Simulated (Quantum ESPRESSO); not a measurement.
```
Ba2CaO6Te
1.0
    0.00000     4.25432     4.25432
    4.25432     0.00000     4.25432
    4.25432     4.25432     0.00000
Ba Ca Te O
2 1 1 6
Cartesian
  6.38149   6.38149   6.38149
  2.12716   2.12716   2.12716
  0.00000   0.00000   0.00000
  4.25432   4.25432   4.25432
  4.25432   6.21072   4.25432
  4.25432   2.29793   4.25432
  2.29793   4.25432   4.25432
  6.21072   4.25432   4.25432
  4.25432   4.25432   6.21072
  4.25432   4.25432   2.29793
```
The geometry is a computed Materials Project entry, not a measured one. It is Ba2CaTeO6 in Fm-3m; whether this form has been observed was not checked. Stability against distortions was not tested. Forces on the atoms reach 0.99 eV/Å at this level.

A lattice sum over point charges, one formal value an element (Ba +2, Ca +2, Te +6, O -2), with no Sternheimer factor, costs far less than a self-consistent run. Taken along the main axis of each site's self-consistent tensor, it gives:

```json
[
 {"site": "O (atoms 5, 6, 7, 8, 9, 10)", "V along that axis, point charges (a.u.)": "0.204"}
]
```

### Question
How do the values of PBE PAW (JTH datasets; density from pw.x of a modified build of Quantum ESPRESSO, gradients reconstructed from it by a script) compare?

### Answer
```csv
site,"Vzz, PAW (a.u.)",PAW over point charges
O,1.140,5.6
```
  Cores are frozen. Against all-electron runs on small test molecules, this scheme's |Vzz| missed by −2 to +6 % on O.
